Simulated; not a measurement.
Relaxed-ion elastic tensor of TaS$_{2}$ in space group P6_3/mmc (No. 194; Ta on 2b, S on 4f) in GPa (Voigt order), plane-wave PAW r²SCAN+D4; density 6.90 g/cm³, 19.67 Å³ per atom.

```tsv
	1	2	3	4	5	6
1	208	69.0	5.2	0.0	0.0	0.0
2	69.0	208	5.2	0.0	0.0	0.0
3	5.2	5.2	36.8	0.0	0.0	0.0
4	0.0	0.0	0.0	10.9	0.0	0.0
5	0.0	0.0	0.0	0.0	10.9	0.0
6	0.0	0.0	0.0	0.0	0.0	69.3
```

Q: Is the crystal mechanically stable?

A: Yes: the smallest eigenvalue of C is 10.9 GPa.

Q: Work out the Voigt, Reuss and Hill averages.

A: K_V = 67.9, K_R = 30.7, K_H = 49.3; G_V = 43.1, G_R = 19.9, G_H = 31.5 GPa.

Q: Give Young's modulus, Poisson's ratio, Pugh's ratio and the universal anisotropy index.

A: E = 9KG/(3K + G) = 77.9 GPa; ν = 0.24; K/G = 1.57 (brittle by the Pugh limit of 1.75); A_U = 5G_V/G_R + K_V/K_R − 6 = 7.06.

Q: Estimate the sound speeds and the Debye temperature.

A: v_l = √((K + 4G/3)/ρ) = 3640 m/s, v_t = √(G/ρ) = 2140 m/s, mean 2370 m/s; Θ = (h/k)(3n/4πV)^(1/3) v_m = 261 K.

Q: Solve the Christoffel equation for the three sound speeds along x, y, z.

A: Eigenvalues of C_ijkl n_j n_l equal ρv². In km/s, slowest first: x 1.26, 3.17, 5.49; y 1.26, 3.17, 5.49; z 1.26, 1.26, 2.31.

Q: How much does each axis shrink under pressure?

A: Linear compressibilities β_i = Σ_j S_ij (j = 1 to 3): x 3.1, y 3.1, z 26 per TPa.

The workflow started from a Materials Project entry (that database holds measured and hypothetical structures alike); the Crystallography Open Database files this formula in space group No. 194, but the cells were not matched. It is not the phase usual at ambient conditions (space group No. 164). Symmetry was held in the r²SCAN+D4 relaxation; its stability against distortions is not shown here. The run is not spin-polarised. As this level gives no gap, shear constants depend on the k-mesh and smearing (Fermi–Dirac, 0.1 eV here). Scalar-relativistic: spin–orbit coupling is off unless named, which matters more the heavier the elements.

Potentials: the later of the program's two PAW sets.
